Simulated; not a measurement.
RbH (rock salt, Fm-3m), a = b = c = 6.050 Å, α = β = γ = 90.00°; the cell used has 2 atoms.

Relaxed with PBE.

**Question.** Which orbitals make up the states near the band edges in plane-wave PAW PBE?

**Answer.** Top 1 eV of the valence band: H 1s 82 %, Rb 5s 13 %. Bottom 1 eV of the conduction band: Rb 5s 65 %, H 1s 6 %, outside the projected shells 28 %. Projections are on Löwdin-orthogonalised atomic valence shells; empty p or d shells of many metals are not among them.

**Question.** Tabulate the density of states.

**Answer.** States/eV per cell of 2 atoms, in 0.25 eV bins, energy from the valence-band maximum.

```
E (eV)  total  H 1s  Rb 5s  Rb 4p
------  -----  ----  -----  -----
-7.85    0.00  0.00   0.00   0.00
-7.60    0.00  0.00   0.00   0.00
-7.35    0.00  0.00   0.00   0.00
-7.10    0.00  0.00   0.00   0.00
-6.85    0.00  0.00   0.00   0.00
-6.60    0.00  0.00   0.00   0.00
-6.35    0.00  0.00   0.00   0.00
-6.10    0.00  0.00   0.00   0.00
-5.85    0.00  0.00   0.00   0.00
-5.60    0.00  0.00   0.00   0.00
-5.35    0.00  0.00   0.00   0.00
-5.10    0.00  0.00   0.00   0.00
-4.85    0.00  0.00   0.00   0.00
-4.60    0.00  0.00   0.00   0.00
-4.35    0.00  0.00   0.00   0.00
-4.10    0.00  0.00   0.00   0.00
-3.85    0.00  0.00   0.00   0.00
-3.60    0.00  0.00   0.00   0.00
-3.35    0.00  0.00   0.00   0.00
-3.10    0.00  0.00   0.00   0.00
-2.85    0.00  0.00   0.00   0.00
-2.60    0.00  0.00   0.00   0.00
-2.35    0.00  0.00   0.00   0.00
-2.10    0.00  0.00   0.00   0.00
-1.85    0.01  0.00   0.01   0.00
-1.60    0.15  0.06   0.07   0.00
-1.35    0.27  0.13   0.13   0.01
-1.10    0.42  0.22   0.18   0.01
-0.85    0.72  0.44   0.25   0.02
-0.60    2.09  1.63   0.36   0.05
-0.35    3.49  3.04   0.26   0.07
-0.10    0.85  0.77   0.04   0.02
0.15     0.00  0.00   0.00   0.00
0.40     0.00  0.00   0.00   0.00
0.65     0.00  0.00   0.00   0.00
0.90     0.00  0.00   0.00   0.00
1.15     0.00  0.00   0.00   0.00
1.40     0.00  0.00   0.00   0.00
1.65     0.00  0.00   0.00   0.00
1.90     0.00  0.00   0.00   0.00
2.15     0.00  0.00   0.00   0.00
2.40     0.00  0.00   0.00   0.00
2.65     0.00  0.00   0.00   0.00
2.90     0.01  0.00   0.01   0.00
3.15     0.26  0.01   0.20   0.00
3.40     0.47  0.03   0.32   0.00
3.65     0.69  0.05   0.44   0.00
3.90     1.08  0.08   0.64   0.01
4.15     1.33  0.10   0.74   0.01
4.40     1.35  0.11   0.63   0.01
4.65     1.83  0.11   0.48   0.01
4.90     1.01  0.08   0.22   0.00
5.15     3.33  0.07   0.39   0.01
5.40     1.67  0.05   0.12   0.00
5.65     1.14  0.05   0.07   0.00
5.90     0.84  0.04   0.05   0.00
6.15     0.61  0.04   0.04   0.00
6.40     0.84  0.03   0.04   0.00
6.65     1.78  0.01   0.03   0.00
6.90     2.98  0.00   0.02   0.00
7.15     1.82  0.02   0.03   0.00
7.40     1.05  0.03   0.05   0.00
7.65     1.11  0.04   0.07   0.00
```

The workflow started from an entry of the Crystallography Open Database (COD, 298 K). Its standing as an ambient phase is unchecked. The cell was relaxed with PBE under the symmetry of its start; whether a distortion lowers the energy is not shown. Scalar-relativistic: spin–orbit coupling is off unless named, which matters more the heavier the elements.

Potentials: the later of the program's two PAW sets.
